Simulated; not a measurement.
A relaxation computed with an electronic-structure code, from input to last step.

```yaml
crystal:
  lattice:
    - [0.0, 0.0, 6.3046430652]
    - [-1.0e-10, -6.658119241, 0.0]
    - [5.7661004042, 3.3290596205, 0.0]
  atoms:
    - { symbol: Ca, position: [0.0002666738, 0.3333333333, 0.3333333333] }
    - { symbol: Zn, position: [0.0002666738, 0.6666666667, 1.0] }
    - { symbol: Zn, position: [0.5002666738, 0.6666666667, 0.6666666667] }
    - { symbol: Zn, position: [0.5002666738, 1.0, 0.3333333333] }
    - { symbol: Zn, position: [0.5002666738, 0.3333333333, 1.0] }
    - { symbol: S, position: [0.3747333262, 0.3333333333, 0.3333333333] }
    - { symbol: S, position: [0.3747333262, 0.6666666667, 1.0] }
    - { symbol: S, position: [0.3747333262, 1.0, 0.6666666667] }
    - { symbol: S, position: [0.8747333262, 0.6666666667, 0.6666666667] }
    - { symbol: S, position: [0.8747333262, 1.0, 0.3333333333] }
    - { symbol: S, position: [0.8747333262, 0.3333333333, 1.0] }
basis:
  ecutwfc: 420
  xc_grid: 2
kpoints:
  mp_grid: { grid: [2, 2, 2], shift: [0.0, 0.0, 0.0] }
hamiltonian:
  xc: pbe
scf:
  occupations: { method: gaussian, width: 0.02 }
output:
  forces: true
  stress: false
  eigenvalues: true
  write_density: true
  write_potential: true
  elf: true
  volumetric_format: npy
relax:
  adjacent_minimum: "off"
  f_tol: 0.02
  max_steps: 60
```

```bash
dft run input.yaml --threads 4 --pin off --max-ram 8192MiB --backend cpu --events-out ev --progress --plain --runs-dir out
```

Method: DFT PBE, scalar-relativistic, plane waves, PAW.

The cell holds a point defect: Ca on a Zn site beside a Zn vacancy, neutral.

Of 6 frames 6 are shown, positions in Å and forces in eV/Å; the SCF threshold varies from step to step.

```xyz
11
Lattice="0.0000 0.0000 6.3046 0.0000 -6.6581 0.0000 5.7661 3.3291 0.0000" Properties=species:S:1:pos:R:3:forces:R:3 pbc="T T T" step=1 free_energy_over_end_meV_per_atom=228.60
Ca    1.9220   -1.1097    0.0017    0.0000    0.0000   -0.3116
Zn    5.7661   -1.1097    0.0017    0.0000    0.0000   -0.5127
Zn    3.8441   -2.2194    3.1540    0.0333   -0.2695    0.3710
Zn    1.9220   -5.5484    3.1540    0.2167    0.1636    0.3710
Zn    5.7661    1.1097    3.1540   -0.2501    0.1059    0.3710
S     1.9220   -1.1097    2.3626    0.0000    0.0000    3.1925
S     5.7661   -1.1097    2.3626    0.0000    0.0000   -0.0067
S     3.8441   -4.4387    2.3626    0.0000    0.0000    0.1472
S     3.8441   -2.2194    5.5149    2.8805   -1.5484   -1.2075
S     1.9220   -5.5484    5.5149   -0.0993    3.2688   -1.2075
S     5.7661    1.1097    5.5149   -2.7812   -1.7204   -1.2075
11
Lattice="0.0000 0.0000 6.3046 0.0000 -6.6581 0.0000 5.7661 3.3291 0.0000" Properties=species:S:1:pos:R:3:forces:R:3 pbc="T T T" step=2 free_energy_over_end_meV_per_atom=73.30
Ca    1.9220   -1.1097   -0.0307    0.0000    0.0000   -0.2879
Zn    5.7661   -1.1097   -0.0121    0.0000    0.0000   -0.2656
Zn    3.8718   -2.2484    3.1645    0.0691   -0.2100    0.1951
Zn    1.9334   -5.5099    3.1645    0.1473    0.1648    0.1951
Zn    5.7271    1.1002    3.1645   -0.2164    0.0452    0.1951
S     1.9220   -1.1097    2.5138    0.0000    0.0000    1.0743
S     5.7661   -1.1097    2.3544    0.0000    0.0000   -0.1699
S     3.8441   -4.4387    2.3571    0.0000    0.0000   -0.1556
S     3.9866   -2.3458    5.4740    1.1227   -0.8360   -0.2603
S     1.9603   -5.3618    5.4740    0.1627    1.3903   -0.2603
S     5.5853    1.0495    5.4740   -1.2854   -0.5543   -0.2603
11
Lattice="0.0000 0.0000 6.3046 0.0000 -6.6581 0.0000 5.7661 3.3291 0.0000" Properties=species:S:1:pos:R:3:forces:R:3 pbc="T T T" step=3 free_energy_over_end_meV_per_atom=14.71
Ca    1.9220   -1.1097   -0.1024    0.0000    0.0000   -0.2177
Zn    5.7661   -1.1097   -0.0387    0.0000    0.0000   -0.0587
Zn    3.8949   -2.2859    3.1886    0.0774   -0.1207    0.0254
Zn    1.9542   -5.4711    3.1886    0.0658    0.1274    0.0254
Zn    5.6831    1.0989    3.1886   -0.1432   -0.0067    0.0254
S     1.9220   -1.1097    2.6048    0.0000    0.0000    0.3003
S     5.7661   -1.1097    2.3333    0.0000    0.0000   -0.0455
S     3.8441   -4.4387    2.3047    0.0000    0.0000   -0.1895
S     4.1039   -2.5025    5.4767    0.3424   -0.3401    0.0450
S     2.0373   -5.1819    5.4767    0.1234    0.4666    0.0450
S     5.3910    1.0262    5.4767   -0.4658   -0.1265    0.0450
11
Lattice="0.0000 0.0000 6.3046 0.0000 -6.6581 0.0000 5.7661 3.3291 0.0000" Properties=species:S:1:pos:R:3:forces:R:3 pbc="T T T" step=4 free_energy_over_end_meV_per_atom=1.65
Ca    1.9220   -1.1097   -0.2451    0.0000    0.0000   -0.0086
Zn    5.7661   -1.1097   -0.0109    0.0000    0.0000    0.1553
Zn    3.9311   -2.3644    3.2048    0.0201    0.0424   -0.0199
Zn    2.0042   -5.4005    3.2048   -0.0467   -0.0038   -0.0199
Zn    5.5970    1.1069    3.2048    0.0266   -0.0386   -0.0199
S     1.9220   -1.1097    2.7088    0.0000    0.0000    0.0497
S     5.7661   -1.1097    2.3357    0.0000    0.0000    0.1801
S     3.8441   -4.4387    2.1655    0.0000    0.0000    0.1706
S     4.2314   -2.6048    5.5098   -0.1728   -0.1788   -0.1628
S     2.0622   -5.0203    5.5098    0.2412   -0.0603   -0.1628
S     5.2387    0.9670    5.5098   -0.0684    0.2391   -0.1628
11
Lattice="0.0000 0.0000 6.3046 0.0000 -6.6581 0.0000 5.7661 3.3291 0.0000" Properties=species:S:1:pos:R:3:forces:R:3 pbc="T T T" step=5 free_energy_over_end_meV_per_atom=0.01
Ca    1.9220   -1.1097   -0.2588    0.0000    0.0000    0.0082
Zn    5.7661   -1.1097   -0.0018    0.0000    0.0000    0.0090
Zn    3.9266   -2.3502    3.2012    0.0097   -0.0018   -0.0038
Zn    1.9940   -5.4116    3.2012   -0.0033    0.0093   -0.0038
Zn    5.6116    1.1036    3.2012   -0.0064   -0.0075   -0.0038
S     1.9220   -1.1097    2.7116    0.0000    0.0000   -0.0202
S     5.7661   -1.1097    2.3540    0.0000    0.0000   -0.0020
S     3.8441   -4.4387    2.1985    0.0000    0.0000    0.0094
S     4.2137   -2.6220    5.4969    0.0123   -0.0014    0.0022
S     2.0859   -5.0270    5.4969   -0.0049    0.0113    0.0022
S     5.2326    0.9909    5.4969   -0.0074   -0.0099    0.0022
11
Lattice="0.0000 0.0000 6.3046 0.0000 -6.6581 0.0000 5.7661 3.3291 0.0000" Properties=species:S:1:pos:R:3:forces:R:3 pbc="T T T" step=6 free_energy_over_end_meV_per_atom=0.00
Ca    1.9220   -1.1097   -0.2581    0.0000    0.0000    0.0002
Zn    5.7661   -1.1097    0.0023    0.0000    0.0000    0.0007
Zn    3.9273   -2.3497    3.2011    0.0011   -0.0011   -0.0017
Zn    1.9933   -5.4112    3.2011    0.0004    0.0015   -0.0017
Zn    5.6117    1.1028    3.2011   -0.0015   -0.0004   -0.0017
S     1.9220   -1.1097    2.7030    0.0000    0.0000    0.0071
S     5.7661   -1.1097    2.3555    0.0000    0.0000   -0.0029
S     3.8441   -4.4387    2.2007    0.0000    0.0000    0.0016
S     4.2174   -2.6231    5.4969   -0.0042    0.0020   -0.0005
S     2.0850   -5.0233    5.4969    0.0004   -0.0046   -0.0005
S     5.2298    0.9882    5.4969    0.0038    0.0026   -0.0005
```

Time and hardware: a run of the PBE relaxation behind this (11 atoms in its input) needed 5.7 s of wall time on 4 threads of Intel Xeon Platinum 8488C (Sapphire Rapids), with a peak memory of 0.68 GiB. The host was shared with other jobs. The program was a development build.
